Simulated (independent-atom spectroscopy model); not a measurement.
# La₂Mn₃FeSi₄: ion backscattering

Material: La₂Mn₃FeSi₄, density 5.966 g/cm³ (from a DFT-relaxed cell). Calculated for a thin film: kinematic factor at the mean atomic weight, Rutherford cross section in the laboratory frame with L'Ecuyer screening, area = atoms × cross section. Energy loss, isotope splitting and nuclear resonances are left out, resolution is ideal, and atoms about as light as the ion give no peak.

Input settings:

```yaml
task: "rbs"
elements: ["La", "Mn", "Fe", "Si"]
counts: [2, 3, 1, 4]
density: 5.966   # g/cm^3
ion: "Li"
ion_energy: 2.0   # MeV
scattering_angle: 150   # deg
```

Conditions: 2 MeV ⁷Li ions, scattering angle 150°.

```
energy (keV)  assignment  relative intensity  kinematic factor  cross section (b/sr)
         771          Si                11.0            0.3853                 0.585
        1238          Mn                28.5            0.6192                  2.02
        1248          Fe                10.3            0.6241                  2.19
        1656          La               100.0            0.8281                  10.7
```
